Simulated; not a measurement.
# How far is this Ta₃WN₂ from the hull?

All numbers below come from DFT PBE, scalar-relativistic, plane waves, PAW. All cells share a 420 eV cutoff and Γ-centred k meshes spaced at most about 0.3 Å⁻¹ (about 0.25 or finer for metals, 2π included). No spin polarisation.

The zero of energy is the elements' standard structures at the same level (N₂ as a molecule); no fitted shifts are applied.

Temperature and zero-point effects are left out. Spin–orbit coupling, which can matter for Ta and W, is left out.

The competitors are the elements and 14 reference phases of this chemical system (from databases or known types, among them Ta2N, Ta3N, Ta3N5, Ta3W, Ta4N3, Ta4N5, Ta5N6, TaN), relaxed at the same level; other known phases may be missing.

The candidate was reached from: Er2Mg3Ru type (P4/mmm).

Space group P4/mmm (No. 123). a = 2.737 Å, b = 2.737 Å, c = 10.419 Å, α = 90.00°, β = 90.00°, γ = 90.00°
| atom | site | symmetry | x | y | z |
| --- | --- | --- | --- | --- | --- |
| Ta | 2g | 4mm | 0.0000 | 0.0000 | 0.7307 |
| Ta | 1d | 4/mmm | 0.5000 | 0.5000 | 0.5000 |
| W | 1a | 4/mmm | 0.0000 | 0.0000 | 0.0000 |
| N | 2h | 4mm | 0.5000 | 0.5000 | 0.8786 |

**Question.** Into what would it decompose?

**Answer.** Its formation energy is 0.121 eV/atom. The lowest competing mixture at this composition is this:

```json
{"phase": "W", "space group": "-", "source": "element", "share of atoms": "0.1667", "ΔE_f (eV/atom)": "0.000"}
{"phase": "TaN", "space group": "P-62m (No. 189)", "source": "Materials Project", "share of atoms": "0.3333", "ΔE_f (eV/atom)": "-1.164"}
{"phase": "Ta2N", "space group": "P-31m (No. 162)", "source": "Materials Project", "share of atoms": "0.5000", "ΔE_f (eV/atom)": "-0.913"}
```

The mixture lies at -0.844 eV/atom, and the candidate lies 0.96 eV/atom above it (0.97 eV/atom from unrounded values). The candidate matches no cell in the subsets of the Crystallography Open Database and the Materials Project at hand. A phase this far over the hull is unlikely to be made.
